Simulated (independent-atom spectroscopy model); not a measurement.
X-ray reflectivity of WS₂ / WO₃ / CdTe / Ti / Si

Model calculation of the specular X-ray reflectivity by Parratt recursion with Névot-Croce roughness and Henke factors; no beam divergence or background; θ is the grazing angle of incidence, not 2θ. Photon energy 17479.3 eV; layers from the top.

```
layer  density (g/cm³)  thickness (nm)  roughness of its top (nm)
  WS₂             7.15            28.4                       0.88
  WO₃             6.14            34.9                       0.42
 CdTe             5.05            2.27                       0.51
   Ti              4.1            5.21                       0.28
   Si             2.33       substrate                       0.65
```

```tsv
θ (°)	log₁₀ R
0.06	-0.02
0.07	-0.03
0.08	-0.03
0.09	-0.04
0.1	-0.05
0.11	-0.05
0.12	-0.06
0.13	-0.08
0.14	-0.10
0.15	-0.13
0.16	-0.21
0.17	-0.47
0.18	-0.89
0.19	-0.96
0.2	-1.09
0.21	-1.42
0.22	-1.56
0.23	-1.68
0.24	-1.54
0.25	-1.87
0.26	-1.91
0.27	-2.20
0.28	-2.26
0.29	-2.02
0.3	-2.40
0.31	-2.25
0.32	-2.49
0.33	-2.96
0.34	-2.54
0.35	-2.83
0.36	-2.68
0.37	-2.67
0.38	-3.18
0.39	-3.13
0.4	-3.30
0.41	-3.22
0.42	-3.07
0.43	-3.26
0.44	-3.28
0.45	-3.61
0.46	-3.88
0.47	-3.56
0.48	-3.83
0.49	-3.52
0.5	-3.47
0.51	-4.19
0.52	-4.01
0.53	-4.06
0.54	-4.65
0.55	-3.78
```

The reflectivity stays below one half from 0.17° on. Away from its ends the grid shows 11 minima deeper than 0.02 in log₁₀ R, and log₁₀ R is -3.8 at 0.55°. Above the critical angle this step would barely resolve the fastest fringes.
